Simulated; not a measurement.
A generated cell, not matched to a known phase here, of SrTiO₃: R3c, hexagonal axes (No. 161), hR10; a = b = 5.530 Å, c = 13.543 Å, α = β = 90.00°, γ = 120.00°; Sr 6a (0.000, 0.000, 0.263); Ti 6a (0.000, 0.000, 0.014); O 18b (0.147, 0.333, 0.091). Level of theory: r2SCAN (plane waves to 500 eV, PAW, scalar-relativistic). Element references, the lowest calculated here: Sr (Fmmm, a slightly distorted fcc cell left by the relaxation), Ti (P6/mmm, not the ambient form), O (C2/m, ferromagnetic, forced by one molecule a cell; α-O2 is antiferromagnetic); gases are represented by their molecular solids.

Total energies (eV/atom, σ → 0; comparable only within this code, potentials and settings):

```json
[
 {"phase": "SrTiO3 (R3c)", "E (eV/atom)": "-1554.945"},
 {"phase": "Sr (Fmmm)", "E (eV/atom)": "-3555.113"},
 {"phase": "Ti (P6/mmm)", "E (eV/atom)": "-2504.386"},
 {"phase": "O (C2/m)", "E (eV/atom)": "-566.007"},
 {"phase": "SrO (Fm-3m)", "E (eV/atom)": "-2063.528"}
]
```

**Question.** What is the formation energy of this R3c form of SrTiO3 from the elements?

**Answer.** E_f = -1554.945 − [1 × (-3555.113) + 1 × (-2504.386) + 3 × (-566.007)] / 5 = -3.44 eV/atom (-17.2 eV per formula unit).

A lower structure of this composition may exist. Known forms of SrTiO3 include space group No. 221.

Static energies, no anion corrections, no zero-point energy. Values are rounded to 0.01 eV/atom. Not shown to be the ambient phase of their composition (a lower form may be missing, and a cell relaxed within its start's symmetry can be a saddle point): SrTiO3 (R3c). The compounds carry no spin polarisation.
